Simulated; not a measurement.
YN:
```yaml
crystal:
  lattice:
    - [0.00000, 2.45300, 2.45300]
    - [2.45300, 0.00000, 2.45300]
    - [2.45300, 2.45300, 0.00000]
  atoms:
    - { symbol: Y, position: [0.50000, 0.50000, 0.50000] }
    - { symbol: N, position: [0.00000, 0.00000, 0.00000] }
```

Relaxed with PBE. Special points in fractions of this cell's reciprocal vectors: Γ (0.000, 0.000, 0.000); X (0.500, 0.000, 0.500); U (0.625, 0.250, 0.625); K (0.375, 0.375, 0.750); L (0.500, 0.500, 0.500); W (0.500, 0.250, 0.750).

**Question.** List the band energies nearest the valence-band maximum at these points for PBE in a plane-wave PAW code.

**Answer.** In eV from the valence-band maximum; about four levels below and three above (degenerate sets whole), none deeper than 8.9 eV; points with the same levels are listed once.

```
k              below           above
-  -----------------  --------------
Γ     0.00 0.00 0.00  3.13 3.13 3.13
X  -1.52 -0.40 -0.40  0.21 6.79 7.12
U  -2.18 -1.60 -1.30  2.45 6.21 6.98
L  -4.03 -2.22 -2.22  5.64 6.31 6.31
W  -2.13 -1.55 -1.55  3.98 3.98 7.21
```

Space group Fm-3m (rock salt). The PBE relaxation kept the symmetry of its start. The run is not spin-polarised. Spin–orbit coupling is left out wherever it is not named.

Potentials: the later of the program's two PAW sets.
